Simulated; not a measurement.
This run works on a generated trial structure, not on a known crystal.

Input and command of a plane-wave DFT calculation:

```yaml
crystal:
  lattice:
    - [3.4276158, -1.87230387, 0.0]
    - [3.4276158, 1.87230387, 0.0]
    - [-1.08134359, 0.0, 3.06922511]
  atoms:
    - { symbol: Hf, position: [0.0, 0.0, 0.5] }
    - { symbol: H, position: [0.32330709, 0.67669291, 0.0] }
    - { symbol: H, position: [0.67669291, 0.32330709, 0.0] }
basis:
  ecutwfc: 420
kpoints:
  mp_grid: { grid: [6, 6, 6] }
hamiltonian:
  xc: pbe
scf:
  occupations: { method: gaussian, width: 0.2 }
  lower_state_search: "off"
output:
  forces: true
  stress: true
  eigenvalues: true
relax:
  adjacent_minimum: "off"
  f_tol: 0.08
  max_steps: 16
  cell: { stress_tol: 0.8 }
```

```bash
dft run input.yaml --threads 1 --pin off --max-ram 2560MiB --backend cpu --events-out ev --progress --plain --runs-dir out
```

Processor: Intel(R) Xeon(R) Platinum 8259CL CPU @ 2.50GHz (Skylake/Cascade Lake), 1 thread, on a host shared with other jobs.

Q: Estimate time, memory and problem size.

A: About 78 s, peak memory 0.42 GiB. It solves 18 bands at 68 k points (after reduction by symmetry) with about 527 plane waves (on the last cell), in 111 SCF iterations over 17 ionic steps, the closing evaluation included.
